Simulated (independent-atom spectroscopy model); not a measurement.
## X-ray reflectivity of Bi₂Se₃ / GaN

Model calculation of the specular X-ray reflectivity by Parratt recursion with Névot-Croce roughness and Henke factors; no beam divergence or background; θ is the grazing angle of incidence, not 2θ. Photon energy 17479.3 eV; layers from the top.

| layer | density (g/cm³) | thickness (nm) | roughness of its top (nm) |
| --- | --- | --- | --- |
| Bi₂Se₃ | 5.84 | 6.03 | 0.64 |
| GaN | 6.15 | substrate | 0.56 |

(θ (°), log₁₀ R): (0.100, -0.08), (0.150, -0.24), (0.200, -1.85), (0.250, -2.18), (0.300, -2.38), (0.350, -2.66), (0.400, -3.05), (0.450, -3.54), (0.500, -3.98), (0.550, -4.14), (0.600, -4.18), (0.650, -4.30), (0.700, -4.56), (0.750, -4.95), (0.800, -5.44), (0.850, -5.78), (0.900, -5.79), (0.950, -5.82), (1.000, -5.98), (1.050, -6.30), (1.100, -6.79), (1.150, -7.43), (1.200, -7.64), (1.250, -7.53), (1.300, -7.58), (1.350, -7.82), (1.400, -8.23), (1.450, -8.91)

The reflectivity stays below one half from 0.2° on. Away from its ends the grid shows 1 minimum deeper than 0.02 in log₁₀ R, and log₁₀ R is -8.9 at 1.45°.
